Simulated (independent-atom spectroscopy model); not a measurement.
## X-ray reflectivity of In₂O₃ / Si

Model calculation of the specular X-ray reflectivity by Parratt recursion with Névot-Croce roughness and Henke factors; no beam divergence or background; θ is the grazing angle of incidence, not 2θ. Photon energy 8047.8 eV; layers from the top.

```
layer  density (g/cm³)  thickness (nm)  roughness of its top (nm)
In₂O₃             6.34            3.81                       0.97
   Si             2.33       substrate                       0.24
```

```tsv
θ (°)	log₁₀ R
0.1	-0.03
0.15	-0.04
0.2	-0.07
0.25	-0.45
0.3	-0.72
0.35	-0.92
0.4	-1.11
0.45	-1.28
0.5	-1.45
0.55	-1.62
0.6	-1.79
0.65	-1.96
0.7	-2.14
0.75	-2.33
0.8	-2.53
0.85	-2.75
0.9	-2.98
0.95	-3.23
1	-3.51
1.05	-3.80
1.1	-4.11
1.15	-4.37
1.2	-4.49
1.25	-4.46
1.3	-4.39
1.35	-4.33
1.4	-4.30
1.45	-4.29
1.5	-4.30
1.55	-4.33
1.6	-4.37
1.65	-4.42
1.7	-4.48
1.75	-4.55
1.8	-4.62
1.85	-4.70
1.9	-4.77
1.95	-4.84
2	-4.91
2.05	-4.98
2.1	-5.04
2.15	-5.10
2.2	-5.15
2.25	-5.20
2.3	-5.25
2.35	-5.30
2.4	-5.35
2.45	-5.39
2.5	-5.44
2.55	-5.48
```

The reflectivity stays below one half from 0.25° on. Away from its ends the grid shows 1 minimum deeper than 0.02 in log₁₀ R, and log₁₀ R is -5.5 at 2.55°.
